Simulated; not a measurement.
## How far is this Be₄TeAs₂ from the hull?

All numbers below come from an electronic-structure code, DFT PBE, scalar-relativistic, plane waves, PAW. Settings: cutoff 420 eV, Γ-centred meshes spaced at most about 0.3 Å⁻¹, and about 0.25 Å⁻¹ or finer for metals (2π included), Gaussian smearing. No spin polarisation.

Energies over the elements count from the elements' standard structures at the same level, with no fitted energy shifts.

These are static total energies at zero pressure. These runs have no spin–orbit coupling, which can matter for Te. The reference forms of As and Te are held partly by dispersion forces, which this level lacks.

The competitors are the elements and 2 reference phases of this chemical system (from databases or known types: BeTe, Te3As2), relaxed at the same level; other known phases may be missing.

The candidate was reached from: random cell.

```
CELL_PARAMETERS angstrom
4.64740 0.00000 0.00000
-2.32370 4.02477 0.00000
0.00000 0.00000 6.56417
ATOMIC_POSITIONS crystal
Be 0.33333 0.66667 0.34303
Be 0.66667 0.33333 0.34303
Be 0.66667 0.33333 0.65697
Be 0.33333 0.66667 0.65697
Te 0.00000 0.00000 0.50000
As 0.33333 0.66667 0.00000
As 0.66667 0.33333 0.00000
```

Task: Into what would it decompose?

Result: Its formation energy is 0.602 eV/atom. The lowest competing mixture at this composition is this:

| phase | space group | source | share of atoms | ΔE_f (eV/atom) |
| --- | --- | --- | --- | --- |
| Be | - | element | 0.4286 | 0.000 |
| As | - | element | 0.2857 | -0.0005 |
| BeTe | F-43m (No. 216) | COD | 0.2857 | -0.361 |

The lowest database cell of As (-0.0005) lies slightly below the reference, hence the non-zero entry.

The mixture lies at -0.103 eV/atom, and the candidate lies 0.70 eV/atom above it. The candidate matches no cell in the subsets of the Crystallography Open Database and the Materials Project at hand. The margin is far too high for a likely synthesis.
